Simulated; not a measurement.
Cs2SnI6:
```
Cs2SnI6
1.0
    0.00000     5.91946     5.91946
    5.91946     0.00000     5.91946
    5.91946     5.91946     0.00000
I Cs Sn
6 2 1
Direct
  0.75634   0.24366   0.24366
  0.24366   0.75634   0.24366
  0.24366   0.75634   0.75634
  0.75634   0.24366   0.75634
  0.24366   0.24366   0.75634
  0.75634   0.75634   0.24366
  0.25000   0.25000   0.25000
  0.75000   0.75000   0.75000
  0.00000   0.00000   0.00000
```

Relaxed with r²SCAN. 

Problem. HSE06 on this cell (PAW) gives a gap of 0.96 eV. What does r²SCAN give?

Solution. 0.46 eV.

Cost on shared cores: the r²SCAN run (SCF on a 4×4×4 mesh, then bands and DOS) around 5 core-minutes (rough), the HSE06 run (SCF on 3×3×3, then a few points) about 14 core-minutes (a rough figure); the tasks are unlike.

Space group Fm-3m. The r²SCAN relaxation kept the symmetry of its start; of distortions, only those at the zone centre were tested. Spin–orbit coupling is left out wherever it is not named.

Potentials: the later of the program's two PAW sets.

The program is a plane-wave DFT code.
